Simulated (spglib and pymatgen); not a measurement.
Cs structure problem

A powder of Cs is cubic.

Simulated powder pattern, Cu Kα, λ = 1.54184 Å (kinematic, ideal powder, no thermal factors, no anomalous dispersion; the 18 strongest lines at most, above 1 %, up to 2θ = 90°):

| 2θ (°) | I/Imax (%) |
|---|---|
| 19.47 | 100 |
| 22.52 | 53 |
| 32.06 | 43 |
| 37.78 | 55 |
| 39.53 | 16 |
| 45.97 | 7.8 |
| 50.37 | 24 |
| 51.77 | 22 |
| 57.14 | 16 |
| 60.97 | 18 |
| 67.04 | 5.0 |
| 70.56 | 17 |
| 71.71 | 10 |
| 76.26 | 7.0 |
| 79.61 | 6.3 |
| 80.72 | 6.1 |
| 88.40 | 10 |
| 89.50 | 4.9 |

Problem. What lattice and cell parameters give these lines?

Solution. With 1/d² = (h² + k² + l²)/a², the values of sin²θ stand in the ratios 3 : 4 : 8 : 11 : 12 : 16 : 19 : 20 : 24 : 27 : 32 : 35 : 36 : 40 : 43 : 44 : 51 : 52. Centring F, a = b = c = 7.8967 Å, α = β = γ = 90.00°. Lines: 19.47° (111), 22.52° (200), 32.06° (220), 37.78° (311), 39.53° (222), 45.97° (400), 50.37° (331), 51.77° (420), 57.14° (422), 60.97° (511)+(333), 67.04° (440), 70.56° (531), 71.71° (442)+(600), 76.26° (620), 79.61° (533), 80.72° (622), 88.40° (711)+(551), 89.50° (640). The structure behind the pattern has space group Fm-3m (No. 225); the lines alone need not fix it.

The structure is the DFT-relaxed one (GGA, GGA+U or r2SCAN) of Materials Project entry mp-1055940. Analysis: spglib and pymatgen, 0.01 Å.
